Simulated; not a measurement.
SiSn$_{2}$: course of a relaxation

Method: DFT r2SCAN, scalar-relativistic, plane waves, PAW. (500 eV cutoff, 12×12×6 k-mesh, Gaussian smearing of 0.10 eV, no spin polarisation)

What was changed in SiNi2: Ni → Sn on all its sites, cell and atoms relaxed.

Command:

```bash
dft run input.yaml --threads 1 --pin off --max-ram 2560MiB --backend cpu --events-out ev --progress --plain --runs-dir out
```

Input:

```yaml
crystal:
  lattice:
    - [5.1026417012, 0.0, 0.0]
    - [-2.5513208506, 4.4190173396, 0.0]
    - [0.0, 0.0, 6.1041081301]
  atoms:
    - { symbol: Si, position: [0.3333333333, 0.6666666667, 0.75] }
    - { symbol: Si, position: [0.6666666667, 0.3333333333, 0.25] }
    - { symbol: Sn, position: [0.0, 0.0, 0.0] }
    - { symbol: Sn, position: [0.0, 0.0, 0.5] }
    - { symbol: Sn, position: [0.3333333333, 0.6666666667, 0.25] }
    - { symbol: Sn, position: [0.6666666667, 0.3333333333, 0.75] }
basis:
  ecutwfc: 500
kpoints:
  mp_grid: { grid: [12, 12, 6] }
hamiltonian:
  xc: r2scan
scf:
  occupations: { method: gaussian, width: 0.1 }
output:
  forces: true
  stress: true
  eigenvalues: true
relax:
  adjacent_minimum: "off"
  f_tol: 0.01
  max_steps: 60
  cell: { stress_tol: 0.1 }
```

F is the free energy. Steps run on the plane waves of an earlier cell, but the last one, and at times one on the way, on a freshly chosen basis, so a repeated geometry can differ a little in energy.

Steps:

| step | F − F(1) (eV) | largest force component (eV/Å) | V (Å³/atom) | P (GPa) |
| --- | --- | --- | --- | --- |
| 1 | 0.0000 | 0.000 | 22.940 | 0.41 |
| 2 | -0.0011 | 0.000 | 23.180 | -0.22 |
| 3 | -0.0014 | 0.000 | 23.097 | -0.01 |
| 4 | -0.0015 | 0.000 | 23.097 | -0.01 |

Relaxed structure:

```xyz
6
Lattice="5.1087 0.0000 0.0000 -2.5544 4.4243 0.0000 0.0000 0.0000 6.1313" Properties=species:S:1:pos:R:3 pbc="T T T"
Si    0.0000    2.9495    4.5985
Si    2.5544    1.4748    1.5328
Sn    0.0000    0.0000    0.0000
Sn    0.0000    0.0000    3.0657
Sn    0.0000    2.9495    1.5328
Sn    2.5544    1.4748    4.5985
```

The structure is hexagonal, space group P6_3/mmc (No. 194). The conventional cell has a = 5.109 Å, b = 5.109 Å, c = 6.131 Å, α = 90.00°, β = 90.00°, γ = 120.00°. Si (site symmetry -6m2) has 11 Sn at 2.95 to 3.32 Å as nearest neighbours. Around Sn (site symmetry -3m) lie 8 Sn at 3.07 to 3.32 Å and 6 Si at 3.32 Å. Sn (site symmetry -6m2) has 5 Si at 2.95 to 3.07 Å and 6 Sn at 3.32 Å as nearest neighbours.

The run converged. The run took 87 s on 1 thread of Oxide Virtual Turin-like Processor (Zen 5) (shared host), peak memory 0.97 GiB.